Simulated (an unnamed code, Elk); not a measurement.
# Code against code: LaTl (Pm-3m)

```yaml
crystal:
  lattice:
    - [3.93600, 0.00000, 0.00000]
    - [0.00000, 3.93600, 0.00000]
    - [0.00000, 0.00000, 3.93600]
  atoms:
    - { symbol: La, position: [0.00000, 0.00000, 0.00000] }
    - { symbol: Tl, position: [0.50000, 0.50000, 0.50000] }
```

Cell and positions are as listed in the database, not relaxed. Both programs use LDA, scalar-relativistic bands, a 8×8×8 mesh for the density and a 12×12×12 mesh for the levels. Elk 11.2.3 with local patches: APW+lo, RKmax 7.5, extra and conduction local orbitals on the fine mesh. The unnamed code: LAPW with a basis error target of 1 meV/atom.

Question: How do the interband spectra along x compare, as means of ε₂ over windows of 3 eV (independent particles; Gaussian lines of σ = 0.15 eV in the unnamed code, Lorentzian lines of half width 0.19 eV in Elk)?

Answer: 

| window (eV) | Elk | unnamed code | unnamed code/Elk |
| --- | --- | --- | --- |
| 3 to 6 | 7.13 | 7.26 | 1.02 |
| 6 to 9 | 2.14 | 2.03 | 0.95 |
| 9 to 12 | 0.96 | 0.88 | 0.92 |
| 12 to 15 | 0.68 | 0.65 | 0.95 |
| 15 to 18 | 1.07 | 1.09 | 1.02 |

Lorentzian tails move some weight between windows, most of all next to a gap or a strong peak.

Limits of these numbers: no spin-orbit coupling on heavy atoms; these sums move with the mesh, by several per cent and more for small sheets; Fermi surface not resolved by the mesh.

Wall time with 2 atoms in the input: LDA band structure in the unnamed code, 49 s, on one thread of Intel Xeon 6975P-C (Granite Rapids). Time covers all that its run computed. The hosts were shared, and the unnamed code was a development build.
